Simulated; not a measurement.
CaF2 (fluorite, Fm-3m) at seven volumes, plane-wave PAW PBEsol, scaled uniformly. One row is withheld.

```tsv
V (Å³/atom)	P (GPa)	gap on the k-mesh (eV)
12.080	10.08	7.84
12.478	?	?
12.876	2.80	7.45
13.274	-0.01	7.27
13.673	-2.40	7.09
14.071	-4.42	6.93
14.469	-6.14	6.78
```

Fit the shown pressures and predict the withheld one.

P = (3/2)B₀(x^(7/2) − x^(5/2))[1 + (3/4)(B′ − 4)(x − 1)] with x = (V₀/V)^(2/3). Least squares on the six rows gives V₀ = 13.272 Å³/atom, B₀ = 86.4 GPa, B′ = 4.54. At V = 12.478, x = 1.0420 and P = 6.13 GPa. The run itself gave 6.14 GPa.

Do the same for the gap.

A parabola in y = ln(V/V₀) gives E_g = 7.27 + (-5.9)y + (2)y² eV; at y = -0.0617 that is 7.64 eV. The run gave 7.64 eV.

The PBEsol relaxation kept the symmetry of its start.

Potentials: the later of the program's two PAW sets.
